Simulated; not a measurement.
## SrAgPd, settings compared

Input:

```yaml
crystal:
  lattice:
    - [4.56415636, 0.0, 0.0]
    - [-2.28207818, 3.9526758, 0.0]
    - [0.0, 0.0, 7.93766355]
  atoms:
    - { symbol: Sr, position: [0.0, 0.0, 0.0] }
    - { symbol: Sr, position: [0.0, 0.0, 0.5] }
    - { symbol: Ag, position: [0.3333, 0.6667, 0.25] }
    - { symbol: Ag, position: [0.6666, 0.3333, 0.75] }
    - { symbol: Pd, position: [0.3333, 0.6667, 0.75] }
    - { symbol: Pd, position: [0.6666, 0.3333, 0.25] }
  symmetry: { tolerance: 0.0003 }
kpoints:
  mp_grid: { grid: [5, 5, 3], shift: [0, 0, 0] }
magnetization:
  spin_polarized: false
scf:
  occupations: { method: methfessel_paxton, width: 0.2068 }
hamiltonian:
  pseudopotentials: { kind: paw }
  xc: lda
basis:
  ecutwfc: 420
output:
  forces: true
  stress: true
  eigenvalues: true
  write_density: true
  write_potential: true
  elf: true
  volumetric_format: npy
relax:
  max_steps: 40
  cell: {}
```

The command:

```bash
dft run input.yaml --threads 1 --pin off --max-ram 2560MiB --backend cpu --events-out ev --progress --plain --runs-dir out
```

Origin of the cell: a known structure type with other elements, at an estimated volume, so it need not be a known compound.

Output of this run (shortened):

```
Warning: the atoms were moved onto the symmetric positions of the space group found under crystal.symmetry.tolerance 3.0e-4 (fractional; no operation is sought that the atoms, as they stand i […]
Pseudopotentials: kind: paw
Pseudopotential: Sr, paw, valence charge 10, recommended cutoff 420 eV (normal), Sr.paw
Pseudopotential: Ag, paw, valence charge 19, recommended cutoff 420 eV (normal), Ag.paw
Pseudopotential: Pd, paw, valence charge 18, recommended cutoff 420 eV (normal), Pd.paw
Functional definition: SPW92
  exchange = slater_x
  correlation = pw_c
Crystal: 6 atoms, lattice volume = 143.200 Å³
Basis set: ecut = 420 eV, 2829 PW (Γ)
Bands: 57, of which v1, the nominal top of the filled ones, is band 47 counted from 1 (46 counted from 0)
Symmetry: 24 space group operations
Space group: P63/mmc (ITA 194), of the structure as read, at distance tolerance 1.6e-3 Å
k-points: 10 of 75
[… 9 lines left out …]
Initial density: superposition of atomic densities (neutral atoms: chi_scale 0, normalization atom), corrected by the library's trained network
Functional: x = slater, c = lda
SCF iter   1: F=—  HF=-35496.294513 eV  Δρ=1.06e-2  dr2=1.75e-1
SCF iter   2: F=—  HF=-35496.260760 eV  S|Δr|=    0.00e0  Δρ=4.58e-3  dr2=3.96e-2
SCF iter   3: F=—  HF=-35496.252821 eV  S|Δr|=    0.00e0  Δρ=9.14e-4  dr2=9.12e-4
SCF iter   4: F=—  HF=-35496.252639 eV  S|Δr|=    0.00e0  Δρ=3.62e-4  dr2=3.54e-4
SCF iter   5: F=—  HF=-35496.252572 eV  S|Δr|=    0.00e0  Δρ=9.58e-5  dr2=2.26e-5
SCF iter   6: F=—  HF=-35496.252582 eV  S|Δr|=    0.00e0  Δρ=2.58e-5  dr2=1.07e-6
SCF iter   7: F=-35496.252582 eV  HF=-35496.252582 eV  S|Δr|=    0.00e0  Δρ=5.32e-6  dr2=5.52e-8
relax step   1: F+E_penalty+E_count = -35496.252582 eV  Δ(F+E_penalty+E_count) = +0.000e0 eV  max|allowed force component| = 1.850e-17 eV/Å  Δτ_max = 0.0000 Å  P = -2.482 GPa  Ω = 143.200 Å³ […]
relax step   2: F+E_penalty+E_count = -35496.293945 eV  Δ(F+E_penalty+E_count) = -4.136e-2 eV  max|allowed force component| = 7.401e-17 eV/Å  Δτ_max = 0.0000 Å  P = +1.105 GPa  Ω = 135.245 Å³ […]
relax step   3: F+E_penalty+E_count = -35496.302676 eV  Δ(F+E_penalty+E_count) = -8.731e-3 eV  max|allowed force component| = 1.280e-16 eV/Å  Δτ_max = 0.0000 Å  P = -0.029 GPa  Ω = 136.993 Å³ […]
relax step   4: F+E_penalty+E_count = -35496.303359 eV  Δ(F+E_penalty+E_count) = -6.836e-4 eV  max|allowed force component| = 1.002e-16 eV/Å  Δτ_max = 0.0000 Å  P = -0.030 GPa  Ω = 136.708 Å³ […]
relax step   5: F+E_penalty+E_count = -35496.303405 eV  Δ(F+E_penalty+E_count) = -4.578e-5 eV  max|allowed force component| = 1.927e-17 eV/Å  Δτ_max = 0.0000 Å  P = -0.002 GPa  Ω = 136.578 Å³ […]
relax step   6: F+E_penalty+E_count = -35496.302871 eV  Δ(F+E_penalty+E_count) = +5.344e-4 eV  max|allowed force component| = 1.850e-17 eV/Å  Δτ_max = 0.0000 Å  P = +0.002 GPa  Ω = 136.578 Å³  stress off target by 2.59e-3 GPa […]
SCF 6 converged in 5 iterations: F = -35496.302871 eV  dr2 = 5.09e-11
basis re-selected at this cell: Δ(F+E_penalty+E_count) = +5.344e-4 eV, ΔP = +0.004 GPa vs the last step (what re-selecting the basis moved, of the pressure what is left beyond the Pulay corre […]
SCF converged after 5 iterations
Stability not checked: this state was not tested for a lower state beside it, because cold or Methfessel-Paxton smearing, or corrected tetrahedra, fill the levels in a way that the test cannot read (fill_not_monotonic; […]
Free energy (F): -35496.302871 eV
Harris-Foulkes:  -35496.302871 eV  (|F-HF|=4.37e-11)
Internal energy: -35496.309211 eV  (E = F + TS)
E sigma→0 (E₀):  -35496.304456 eV
Entropy (-TS):   0.006341 eV (1.057 meV/atom)
Fermi energy:    12.505130 eV
--- Per-component energies (eV) ---
  E_band       = -1296.419454
  E_kinetic    = 2585.684959
  E_local      = -12387.959709  (includes V_loc(G=0)·N_el)
  E_nonlocal   = 1030.515121
  E_hartree    = 5138.168187
  E_xc         = -1048.009367
  E_vxc        = -1218.245162  (∫ρ·V_xc dr)
  E_paw        = -19982.910752  (= ΣΔE_a)
  E_vpaw       = -1582.751801  (= ΣTr[D̂ρ^β])
  E_aug_tail   = 0.000882  (compensation charges beyond the density's cutoff)
  E_ewald      = -10835.197887
  E_core_change = 3.399353  (= ΣΔE_core)
  E_smearing   = 0.006341  (= −TS)
  Σ components = -35496.302871   (vs F -35496.302871, Δ=0.00e0)
--- Forces (eV/Å), atoms counted from 1 ---
  atom   1  Sr     0.000000     0.000000    -0.000000
  atom   2  Sr     0.000000     0.000000     0.000000
  atom   3  Ag    -0.000000    -0.000000     0.000000
  atom   4  Ag    -0.000000     0.000000     0.000000
  atom   5  Pd     0.000000     0.000000     0.000000
  atom   6  Pd    -0.000000     0.000000     0.000000
  max |Σ_I F_I| component: 3.93e-17 eV/Å
--- Stress (GPa, compression-positive) ---
        0.001031       0.000000       0.000000
        0.000000       0.001031       0.000000
        0.000000       0.000000       0.002589
  P = ⅓ Tr σ = 0.0016 GPa (0.016 kbar)
--- Relaxed structure (5 steps of the walk, 5 accepted, 1 SCFs on fresh bases) ---
  F+E_penalty+E_count = -35496.302871 eV   max|allowed force component| = 1.850e-17 eV/Å   (the final SCF, on the basis selected at the relaxed cell)
  cell:  # Å, volume = 136.5785 Å³
    - [4.528019, 0.0, 0.0]
    - [-2.264010, 3.921380, 0.0]
    - [0.0, 0.0, 7.691927]
  atoms:
    - { symbol: Sr, position: [-1.696e-17, 0.0, 0.0] }
    - { symbol: Sr, position: [-1.696e-17, 0.0, 0.500000] }
    - { symbol: Ag, position: [0.333333, 0.666667, 0.250000] }
    - { symbol: Ag, position: [0.666667, 0.333333, 0.750000] }
    - { symbol: Pd, position: [0.333333, 0.666667, 0.750000] }
    - { symbol: Pd, position: [0.666667, 0.333333, 0.250000] }
```

The same input was run again with these changes:

1. `scf.convergence.dr2_threshold` default → 1.0e-09; `accuracy` default → medium
2. `basis.ecutrho_ratio` default → 8; `scf.occupations.width` 0.2068 → 0.15
3. `scf.eigensolver.kind` default → davidson; `crystal.symmetry` { tolerance: 0.0003 } → { detect: false }; `hamiltonian.hubbard` default → { sites: [{ species: Ag, l: d, u_eff: 5.0 }], double_counting: fll }
4. `basis.ecutwfc` 420 → "40 Ry/bohr"; `scf.max_iter` default → 80

```
 run            end  SCF iterations  volume (Å³/atom)  max force component (eV/Å)  gap on mesh (eV)  moment (μB)  ΔE(σ→0) (meV/atom)
base      converged              35             22.76                       0.000                 –            –                   0
   1      converged              44             22.76                       0.000                 –            –                0.00
   2      converged              36             22.76                       0.000              none            –                0.11
   3      converged              39             22.88                       0.004                 –            –                   –
   4  input refused               0                 –                           –                 –            –                   –
```

Energies are compared only where functional, datasets, charge and starting cell are the same.

Caveats of the base run: the k mesh is coarse if the cell is a metal; the relaxation held the start's symmetry, so the end may be a saddle point; wide smearing.

Run 3: the displaced walk ended near the symmetry of the start; the program displaced the start to leave a saddle point.

Time of the base run: 33 s on 1 thread of Arm Neoverse V1 (shared host), peak memory 0.41 GiB, from the program's own first density.
